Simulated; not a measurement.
input.yaml

```yaml
crystal:
  lattice:
    - [0.46401852, 4.0781814359, 4.0781814359]
    - [4.0781814359, 0.46401852, 4.0781814359]
    - [4.0781814359, 4.0781814359, 0.46401852]
  atoms:
    - { symbol: Ge, position: [0.0074931749, 0.0074931749, 0.0074931749] }
    - { symbol: Bi, position: [0.263615772, 0.263615772, 0.263615772] }
    - { symbol: Bi, position: [0.7437620168, 0.7437620168, 0.7437620168] }
    - { symbol: Bi, position: [0.4851290362, 0.4851290362, 0.4851290362] }
basis:
  ecutwfc: 420
kpoints:
  mp_grid: { grid: [9, 9, 9] }
hamiltonian:
  xc: pbe
scf:
  occupations: { method: gaussian, width: 0.1 }
output:
  forces: true
  stress: true
  eigenvalues: true
```

Command:
```bash
dft run input.yaml --threads 1 --pin off --max-ram 1331MiB --backend cpu --events-out ev --progress --plain --runs-dir out
```

Level of theory: DFT PBE, scalar-relativistic, plane waves, PAW.

Part of what the program printed, abridged:

```
Pseudopotentials: kind: paw
Pseudopotential: Ge, paw, valence charge 14, recommended cutoff 420 eV (normal)
Pseudopotential: Bi, paw, valence charge 15, recommended cutoff 420 eV (normal)
Functional definition: PBE
Crystal: 4 atoms, lattice volume = 112.601 Å³
Basis set: ecut = 420 eV, 2237 PW (Γ), exchange–correlation on 80×80×80 points (8 copies of the dense FFT grid, shifted against one another)
Bands: 36, of which v1, the nominal top of the filled ones, is band 30 counted from 1 (29 counted from 0)
Symmetry: 6 space group operations
Space group: R3m (ITA 160), of the structure as read, at distance tolerance 4.8e-5 Å
k-points: 85 of 729 (time reversal used)
Initial density: superposition of atomic densities (neutral atoms: chi_scale 0, normalization atom), corrected by the library's trained network
Initial wavefunctions: pseudopotential atomic-orbital guess
Functional: x = pbe(κ = 0.804, μ = 0.21951497), c = pbe(β = 0.06672455)
SCF iter   1: F=—  HF=-41483.432428 eV  |F-HF|=—  |Δ(HF+E_count)|=         —  Δρ=1.25e-3  dr2=2.45e-3  ethr=1.77e-3  ⟨swp⟩=7.7  Hψ=13244  notcnv=0
SCF iter   2: F=—  HF=-41483.430241 eV  |F-HF|=—  |Δ(HF+E_count)|=   2.19e-3  Δρ=7.80e-4  dr2=7.88e-4  ethr=4.16e-6  ⟨swp⟩=2.0  Hψ=6249  notcnv=0
SCF iter   3: F=—  HF=-41483.430342 eV  |F-HF|=—  |Δ(HF+E_count)|=   1.01e-4  Δρ=3.20e-4  dr2=1.76e-4  ethr=1.34e-6  ⟨swp⟩=2.1  Hψ=5169  notcnv=0
SCF iter   4: F=—  HF=-41483.430320 eV  |F-HF|=—  |Δ(HF+E_count)|=   2.19e-5  Δρ=1.20e-4  dr2=2.07e-5  ethr=2.99e-7  ⟨swp⟩=2.0  Hψ=5490  notcnv=0
SCF iter   5: F=—  HF=-41483.430314 eV  |F-HF|=—  |Δ(HF+E_count)|=   5.63e-6  Δρ=4.86e-5  dr2=5.07e-6  ethr=3.52e-8  ⟨swp⟩=2.0  Hψ=5240  notcnv=0
SCF iter   6: F=—  HF=-41483.430314 eV  |F-HF|=—  |Δ(HF+E_count)|=   5.64e-7  Δρ=1.64e-5  dr2=3.70e-7  ethr=8.59e-9  ⟨swp⟩=2.0  Hψ=5491  notcnv=0
SCF iter   7: F=-41483.430314 eV  HF=-41483.430314 eV  |F-HF|=1.57e-8  |Δ(HF+E_count)|=   1.10e-7  Δρ=5.02e-6  dr2=2.13e-8  ethr=1.69e-10  ⟨swp⟩=8.6  Hψ=13585  notcnv=0
SCF 1 converged in 7 iterations: F = -41483.430314 eV  dr2 = 2.13e-8
SCF converged after 7 iterations
Free energy (F): -41483.430314 eV
Harris-Foulkes:  -41483.430314 eV  (|F-HF|=1.57e-8)
Internal energy: -41483.413120 eV  (E = F + TS)
E sigma→0 (E₀):  -41483.421717 eV
Entropy (-TS):   -0.017194 eV (-4.299 meV/atom)
Fermi energy:    11.625506 eV
--- Per-component energies (eV) ---
  E_band       = -360.783790
  E_kinetic    = 1018.066741
  E_local      = -6499.845565  (includes V_loc(G=0)·N_el)
  E_nonlocal   = 2094.359688
  E_hartree    = 2343.852453
  E_xc         = -530.378284
  E_vxc        = -498.436152  (∫ρ·V_xc dr)
  E_paw        = -34004.650013  (= ΣΔE_a)
  E_vpaw       = -1162.640546  (= ΣTr[D̂ρ^β])
  E_aug_tail   = -0.000993  (compensation charges beyond the density's cutoff)
  E_ewald      = -5904.817145
  E_smearing   = -0.017194  (= −TS)
--- Forces (eV/Å), atoms counted from 1 ---
  atom   1  Ge    -0.13897284    -0.13897284    -0.13897284
  atom   2  Bi    -0.05501801    -0.05501801    -0.05501801
  atom   3  Bi    -0.13199952    -0.13199952    -0.13199952
  atom   4  Bi     0.32598955     0.32598955     0.32598955
--- Stress (GPa, compression-positive) ---
        3.453873      -0.471301      -0.471301
       -0.471301       3.453873      -0.471301
       -0.471301      -0.471301       3.453873
  P = ⅓ Tr σ = 3.4539 GPa (34.539 kbar)
--- Band table (eV; the first three rows and the last of 85) ---
  k-point 0: bands = ["-13.1358", "-13.1358", "-13.1336", "-13.1281", "-13.1281", "-11.5394", "-11.5394", "-11.4832", "-11.4832", "-11.4486", "-11.3813", "-11.3813", "-11.3711", "-11.3340", "-11.3340", "-11.3223", "-11.3025", "-11.3025", "-11.2546", "-11.2546", "-2.0773", "1.6949", "2.5315", "5.3256", "8.5541", "9.1595", "9.1595", "9.7503", "9.8115", "9.8115", "10.0382", "10.0382", "11.4271", "15.5133", "15.5133", "16.1972"]
  k-point 1: bands = ["-13.1358", "-13.1358", "-13.1336", "-13.1281", "-13.1281", "-11.5419", "-11.5400", "-11.4780", "-11.4770", "-11.4524", "-11.3816", "-11.3801", "-11.3643", "-11.3370", "-11.3352", "-11.3232", "-11.3034", "-11.3025", "-11.2602", "-11.2546", "-1.9808", "1.6365", "2.4567", "5.0877", "8.0449", "8.7704", "8.7940", "9.7118", "9.8100", "10.2751", "10.5683", "11.2632", "11.4674", "15.7574", "15.8472", "15.9928"]
  k-point 2: bands = ["-13.1358", "-13.1357", "-13.1337", "-13.1280", "-13.1279", "-11.5473", "-11.5375", "-11.4679", "-11.4618", "-11.4607", "-11.3788", "-11.3774", "-11.3560", "-11.3429", "-11.3411", "-11.3228", "-11.3083", "-11.3020", "-11.2724", "-11.2545", "-1.6952", "1.4694", "2.1811", "4.5706", "7.6961", "8.3090", "8.4115", "9.3904", "10.1563", "10.8447", "11.5708", "11.9656", "13.3296", "14.2721", "16.4226", "16.7253"]
  k-point 84: bands = ["-13.1358", "-13.1358", "-13.1336", "-13.1280", "-13.1279", "-11.5596", "-11.5561", "-11.4891", "-11.4552", "-11.4549", "-11.3698", "-11.3686", "-11.3586", "-11.3576", "-11.3435", "-11.3090", "-11.2984", "-11.2967", "-11.2583", "-11.2535", "-1.0472", "-0.1458", "2.5301", "4.6243", "8.0305", "8.3428", "9.7989", "10.0712", "10.3973", "10.5911", "12.3247", "13.2466", "13.3454", "13.7462", "14.6219", "14.6447"]
```

The run converged.

Spin–orbit coupling is left out, which can shift energies with elements as heavy as these.

Run time: the PBE single point behind this (4 atoms in its input) took 15 s (wall time) on one thread (processor not recorded). The program was a development build.
